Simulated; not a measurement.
TiNi₃:
```
TiNi3
1.0
    5.05473     0.00000     0.00000
   -2.52736     4.37752     0.00000
    0.00000     0.00000     4.12325
Ni Ti
6 2
Direct
  0.83827   0.67654   0.25000
  0.16173   0.83827   0.75000
  0.32346   0.16173   0.25000
  0.16173   0.32346   0.75000
  0.83827   0.16173   0.25000
  0.67654   0.83827   0.75000
  0.33333   0.66667   0.25000
  0.66667   0.33333   0.75000
```

Relaxed with r²SCAN.

Q: Which orbitals make up the states near the Fermi level in r²SCAN in a plane-wave PAW code?

A: Within 0.5 eV of the Fermi level: Ni 3d 69 %, Ti 3d 17 %, Ni 4s 7 %, outside the projected shells 6 %. Projections are on Löwdin-orthogonalised atomic valence shells; empty p or d shells of many metals are not among them.

Q: Tabulate the density of states.

A: States/eV per cell of 8 atoms, in 0.25 eV bins, energy from the Fermi level.

| E (eV) | total | Ni 3d | Ti 3d | Ni 4s |
|---|---|---|---|---|
| -7.85 | 0.64 | 0.01 | 0.01 | 0.43 |
| -7.60 | 0.74 | 0.01 | 0.01 | 0.50 |
| -7.35 | 0.91 | 0.02 | 0.02 | 0.64 |
| -7.10 | 0.99 | 0.03 | 0.02 | 0.71 |
| -6.85 | 0.87 | 0.04 | 0.03 | 0.62 |
| -6.60 | 0.93 | 0.05 | 0.04 | 0.62 |
| -6.35 | 1.20 | 0.09 | 0.06 | 0.75 |
| -6.10 | 1.38 | 0.14 | 0.08 | 0.84 |
| -5.85 | 1.58 | 0.21 | 0.11 | 0.93 |
| -5.60 | 1.86 | 0.33 | 0.15 | 1.03 |
| -5.35 | 2.47 | 0.61 | 0.23 | 1.28 |
| -5.10 | 3.24 | 1.13 | 0.45 | 1.30 |
| -4.85 | 5.76 | 2.67 | 0.98 | 1.77 |
| -4.60 | 5.19 | 2.63 | 0.93 | 1.37 |
| -4.35 | 7.30 | 4.55 | 1.20 | 1.08 |
| -4.10 | 10.09 | 7.40 | 1.26 | 0.83 |
| -3.85 | 13.61 | 10.91 | 1.45 | 0.52 |
| -3.60 | 11.59 | 9.38 | 1.21 | 0.34 |
| -3.35 | 12.91 | 10.95 | 1.16 | 0.25 |
| -3.10 | 17.32 | 14.85 | 1.34 | 0.31 |
| -2.85 | 14.54 | 12.47 | 1.04 | 0.35 |
| -2.60 | 11.79 | 10.28 | 0.75 | 0.27 |
| -2.35 | 16.85 | 15.13 | 0.87 | 0.32 |
| -2.10 | 18.46 | 16.40 | 1.18 | 0.35 |
| -1.85 | 25.11 | 22.47 | 1.56 | 0.47 |
| -1.60 | 18.52 | 16.26 | 1.35 | 0.34 |
| -1.35 | 21.65 | 19.33 | 1.31 | 0.30 |
| -1.10 | 13.85 | 12.23 | 0.78 | 0.34 |
| -0.85 | 10.27 | 7.72 | 1.41 | 0.55 |
| -0.60 | 13.38 | 11.00 | 1.41 | 0.27 |
| -0.35 | 4.51 | 3.87 | 0.23 | 0.11 |
| -0.10 | 0.60 | 0.27 | 0.10 | 0.10 |
| 0.15 | 3.92 | 2.30 | 0.81 | 0.54 |
| 0.40 | 3.36 | 1.40 | 1.37 | 0.25 |
| 0.65 | 5.75 | 1.97 | 2.81 | 0.36 |
| 0.90 | 13.13 | 4.79 | 6.16 | 1.18 |
| 1.15 | 10.91 | 3.70 | 6.26 | 0.61 |
| 1.40 | 7.29 | 2.03 | 4.75 | 0.20 |
| 1.65 | 6.33 | 1.40 | 4.44 | 0.14 |
| 1.90 | 7.33 | 1.30 | 5.42 | 0.17 |
| 2.15 | 8.23 | 1.32 | 6.43 | 0.20 |
| 2.40 | 6.31 | 0.88 | 4.55 | 0.38 |
| 2.65 | 3.48 | 0.42 | 2.11 | 0.34 |
| 2.90 | 2.17 | 0.24 | 1.16 | 0.26 |
| 3.15 | 2.53 | 0.25 | 1.21 | 0.38 |
| 3.40 | 2.31 | 0.23 | 0.99 | 0.37 |
| 3.65 | 2.81 | 0.29 | 1.10 | 0.44 |
| 3.90 | 2.84 | 0.27 | 0.99 | 0.47 |
| 4.15 | 2.71 | 0.24 | 0.84 | 0.50 |
| 4.40 | 2.26 | 0.19 | 0.60 | 0.42 |
| 4.65 | 2.23 | 0.17 | 0.52 | 0.43 |

Space group P6_3/mmc. The start of the workflow was typed in or built on a structure type; the Crystallography Open Database files this formula in space group No. 194, but the cells were not matched. Its standing as an ambient phase is unchecked. Symmetry was held in the r²SCAN relaxation; its stability against distortions is not shown here. The workflow began spin-polarised and lost its moments.

Potentials: the earlier of the program's two PAW sets. The files were generated under PBE; for other functionals the program regenerates the frozen cores, and for LDA and PBEsol the local potential too.
